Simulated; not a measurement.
Phonons of a relaxed structure of CoSi2 by density-functional perturbation theory (low response-accuracy setting, no LO–TO term) at Γ and zone-boundary points with q components 0 or ½ of the primitive reciprocal vectors. The numbers are results of PBE (plane waves to 420 eV, PAW, scalar-relativistic), not measurements. Γ-centred k-mesh 16×16×16, Fermi–Dirac smearing 0.05 eV. The values are rounded to 5 cm⁻¹; in metals and narrow-gap cells they move by 10 % and more with mesh and smearing.

```
CELL_PARAMETERS angstrom
      0.00000     2.68012     2.68012
      2.68012     0.00000     2.68012
      2.68012     2.68012     0.00000
ATOMIC_POSITIONS crystal
  Co 0.00000 0.00000 0.00000
  Si 0.25000 0.25000 0.25000
  Si 0.75000 0.75000 0.75000
```

Space group Fm-3m (No. 225), AFLOW prototype AB2_cF12_225_a_c (C1, as in CaF2).

Task: Are there soft modes? Where, and how strong?

Result: No instability shows at these points (nothing beyond 15i cm⁻¹, the threshold used here). Other wavevectors were not sampled, so this does not prove stability.

Task: Give the phonon wavenumbers.

Result: 
| q | wavenumbers (cm⁻¹; i marks imaginary) |
|---|---|
| Γ | 0 (×3), 325 (×3), 330 (×3) |
| L (½, 0, 0) | 110 (×2), 295, 310 (×2), 335, 350, 355 (×2) |
| X (½, ½, 0) | 180 (×2), 260, 270 (×2), 285, 370, 375 (×2) |

No spin polarisation in the result. The relaxation started with a moment on Co and ended without one. The primitive cell holds an odd number of electrons, which in a metal does not by itself imply magnetism.
